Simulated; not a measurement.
Method: DFT PBE, scalar-relativistic, plane waves, PAW. All cells share a 420 eV cutoff and Γ-centred k meshes spaced at most about 0.3 Å⁻¹ (2π included). No spin polarisation.

Formation energies are uncorrected and refer to the elements' standard structures at the same level.

All energies are static (0 K, no zero-point motion). Kohn–Sham gaps at this level usually fall short of measured ones. The reference form of S is held partly by dispersion forces, which this level lacks.

The competitors are the elements and 16 reference phases of this chemical system (from databases or known types, among them Cd2S, CdS, CdS2, Mg15Cd, Mg2Cd, Mg3Cd, Mg5Cd, Mg7Cd), relaxed at the same level; other known phases may be missing.

Q: Find a crystal containing Mg, Cd and S that lies within 0.1 eV/atom of the hull of database phases or under it, with a gap near 1.2 eV.

A: Mg5CdS6, space group P4/mmm (No. 123), at -1.278 eV/atom against the elements, with a gap of 1.18 eV on its mesh. Around Mg on a site of symmetry 4mm lie 6 S at 2.59–2.64 Å; Mg on a site of symmetry 4/mmm has 6 S at 2.60–2.64 Å; Cd is surrounded by 6 S at 2.64–2.74 Å; around S on a site of symmetry 4/mmm lie 6 Mg at 2.59–2.64 Å; 4 more sites not described.

```cif
data_structure
_symmetry_space_group_name_H-M 'P 1'
_symmetry_Int_Tables_number 1
_cell_length_a 3.7351
_cell_length_b 3.7351
_cell_length_c 15.8645
_cell_angle_alpha 90.000
_cell_angle_beta 90.000
_cell_angle_gamma 90.000
_cell_volume 221.32
loop_
_atom_site_label
_atom_site_type_symbol
_atom_site_fract_x
_atom_site_fract_y
_atom_site_fract_z
_atom_site_occupancy
Mg1 Mg 0.00000 0.00000 0.66346 1
Mg2 Mg 0.50000 0.50000 0.50000 1
Mg3 Mg 0.00000 0.00000 0.33654 1
Mg4 Mg 0.50000 0.50000 0.17101 1
Mg5 Mg 0.50000 0.50000 0.82899 1
Cd1 Cd 0.00000 0.00000 0.00000 1
S1 S 0.00000 0.00000 0.50000 1
S2 S 0.50000 0.50000 0.33590 1
S3 S 0.00000 0.00000 0.17279 1
S4 S 0.50000 0.50000 0.00000 1
S5 S 0.00000 0.00000 0.82721 1
S6 S 0.50000 0.50000 0.66410 1
```

The lowest competing mixture:

```json
{"phase": "CdS", "space group": "P6_3mc (No. 186)", "source": "COD", "share of atoms": "0.1667", "ΔE_f (eV/atom)": "-0.660"}
{"phase": "MgS", "space group": "Fm-3m (No. 225)", "source": "textbook type", "share of atoms": "0.8333", "ΔE_f (eV/atom)": "-1.444"}
```

The candidate lies 35 meV/atom above it. The candidate matches no cell in the subsets of the Crystallography Open Database and the Materials Project at hand. That margin is within the range where metastable phases are often made. Whether it is a true minimum wasn't tested by phonons. Other answers may fit too; this one was computed.
